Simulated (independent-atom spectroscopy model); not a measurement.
Simulated: angle-resolved photoelectron peak ratio of a uniform film on a substrate, with effective attenuation lengths from TPP-2M inelastic mean free paths (nominal band gaps) corrected for elastic scattering by the single-scattering albedo, Dirac-Hartree-Slater cross sections, magic-angle geometry in the dipole approximation. Angles are from the surface normal. Film Sn (6.98 g/cm³) on MgO (3.58 g/cm³), photon energy 1486.7 eV, peaks Sn 3d5/2 (film) and Mg 1s (substrate).

Attenuation lengths: 1.80 nm for the film peak in the film, 0.561 nm for the substrate peak in the film and 0.545 nm in the substrate.

Task: The model is R = R∞·[1 − exp(−d/(L_f cos θ))]/exp(−d/(L_s cos θ)), with L_f and L_s the lengths of the film and substrate peaks in the film, and R∞ = 2.775 the ratio of the two bulk signals. How thick is the film?

| emission angle (°) | film/substrate ratio |
| --- | --- |
| 0 | 4.26 |
| 10 | 4.40 |
| 20 | 4.90 |
| 30 | 5.95 |
| 40 | 8.11 |
| 45 | 10.1 |
| 50 | 13.2 |
| 55 | 18.7 |

Result: d = 0.81 nm. At normal emission 1 − exp(−d/L_f) = 0.362 and exp(−d/L_s) = 0.236, which gives R ≈ 4.26.
